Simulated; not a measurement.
TiO$_{2}$ in space group Pbca (No. 61; Ti on 8c, O on 8c, O on 8c) at seven volumes, PBEsol in a plane-wave PAW code, shape and atoms relaxed at each. One row is withheld.

```tsv
V (Å³/atom)	P (GPa)	gap on the k-mesh (eV)
9.682	22.87	2.33
10.001	14.84	2.33
10.320	6.90	2.34
10.639	0.00	2.35
10.958	-5.79	2.38
11.278	?	?
11.597	-13.17	2.53
```

Fit the shown pressures and predict the withheld one.

P = (3/2)B₀(x^(7/2) − x^(5/2))[1 + (3/4)(B′ − 4)(x − 1)] with x = (V₀/V)^(2/3). Least squares on the six rows gives V₀ = 10.651 Å³/atom, B₀ = 194 GPa, B′ = 4.78. At V = 11.278, x = 0.9626 and P = -9.68 GPa. The run itself gave -10.26 GPa.

Do the same for the gap.

A parabola in y = ln(V/V₀) gives E_g = 2.35 + (1.1)y + (10)y² eV; at y = 0.0572 that is 2.45 eV. The run gave 2.44 eV.

The cell was relaxed with PBEsol under the symmetry of its start. The run is not spin-polarised.

Potentials: the earlier of the program's two PAW sets. The files were generated under PBE; for other functionals the program regenerates the frozen cores, and for LDA and PBEsol the local potential too.
